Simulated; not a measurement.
SiBCN:
```xyz
4
Lattice="1.4151 0.8170 4.6419 -1.4151 0.8170 4.6419 0.0000 -1.6341 4.6419" Properties=species:S:1:pos:R:3 pbc="T T T"
B      0.0000     0.0000    13.8467
N      0.0000     0.0000     1.6535
Si     0.0000     0.0000     7.0216
C      0.0000     0.0000     8.8117
```

Relaxed with PBEsol.

### Question
Give the optical modes at the zone centre with their infrared activity from DFPT, the unnamed program at the PBEsol level (PAW).

### Answer
Transverse frequencies, without the LO–TO term; a row sums one degenerate level.

```tsv
ω (cm⁻¹)	degeneracy	IR ((D/Å)²/amu)	activity	symmetry
296	2	3.69	IR	E
592	1	20.69	IR	A1
747	2	30.51	IR	E
787	1	7.56	IR	A1
936	2	26.72	IR	E
973	1	9.59	IR	A1
```

### Question
How high does the top mode go among those that the LO–TO term moves?

### Answer
1045 cm⁻¹ for q along x, 1045 cm⁻¹ for q along y, 1054 cm⁻¹ for q along z.

Space group R3m. The start of the workflow was typed in or built on a structure type; neither database checked (COD, Materials Project) lists it. Whether it is the stable phase at ambient conditions was not checked. The cell was relaxed with PBEsol under the symmetry of its start; of distortions, only those at the zone centre were tested. The volume moved by -19 % from the start of the relaxation.

Potentials: the earlier of the program's two PAW sets. The files were generated under PBE; for other functionals the program regenerates the frozen cores, and for LDA and PBEsol the local potential too.
